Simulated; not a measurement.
## HgI: reading a single point

```
Hg I
1.0
     3.56783    0.00000    0.00000
     0.00000    3.56783    0.00000
     0.00000    0.00000    4.59339
Hg I
1 1
Direct
  0.00000 0.00000 0.00000
  0.50000 0.50000 0.50000
```

The numbers come from plane-wave PAW DFT: PBE, spin-orbit coupling, 420 eV, 9×9×7 Γ-centred k points, fermi-dirac occupations (width 0.0555 eV). Nothing was relaxed.

The state carries no moments; the state need not be the lowest.

Task: What does the stress say?

Result: The pressure is 4.0 GPa (compression positive), so with the atoms held at these fractions the cell would first expand. The principal stresses -0.2, 6.1, 6.1 GPa differ, so its shape would change too.

Task: Are the atoms at rest?

Result: The forces vanish by the symmetry of the sites.

Task: How is the charge shared?

Result: Bader charges in e: Hg +0.12, I -0.12. In the mean Hg gives up most and I takes most.

Task: What is the formation energy?

Result: 0.21 eV an atom against the elements' usual phases (free molecules for gases, crystals otherwise, with no correction for O₂ or N₂), so at this geometry it isn't bound against them. Relaxing would lower it.

Task: What happens at the Fermi level?

Result: It is a metal, with about 1.7 states/eV a cell as the mean within 0.25 eV of the Fermi level, mostly I p (64 %) and Hg s (32 %).

Origin: a known structure type with other elements, at an estimated volume, so it need not be a known compound. Caveats: started without moments under time reversal, so no moment could form.

The run behind this (2 atoms in its input) needed 31 s on 2 threads (processor not recorded). The program was a development build.
